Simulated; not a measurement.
In the unnamed program at the PBE level (PAW), CaTiO3 in the cubic perovskite structure (Pm-3m) relaxes to a = 3.882 Å. Ca has 12 nearest neighbours from 2.75 Å (cuboctahedral); Ti has 6 nearest neighbours from 1.94 Å (octahedral). Its formation energy from the elements is -3.06 eV/atom, with no fitted shifts.

It is gapped at this level: 1.89 eV (indirect). The valence maximum lies at R and the conduction minimum at Γ. HSE06 on the same cell gives 3.34 eV.

The bulk modulus is 176 GPa. The relaxed-ion elastic constants in GPa are C11 = 332, C12 = 97.9, C44 = 95.8. The elastic constants imply a Debye temperature near 756 K. Perturbation theory gives ε∞ = 6.25. Born charges are Ca +2.58, Ti +7.27, O -3.28 e. The phonon dispersion is unstable, down to 203i cm⁻¹. Without the LO–TO term the highest mode at Γ lies at 557 cm⁻¹. Bader charges are Ca +1.61, Ti +2.25, O -1.29 e.

The cell is a constructed one: a structure type filled with these elements; the Crystallography Open Database files this formula in space group No. 221, but the cells were not matched. Its standing as an ambient phase is unchecked. The cell was relaxed with PBE under the symmetry of its start. The run is not spin-polarised. The references are the lowest solids computed at this level, not always the standard phases (solids in place of the gases).

Potentials: the later of the program's two PAW sets.
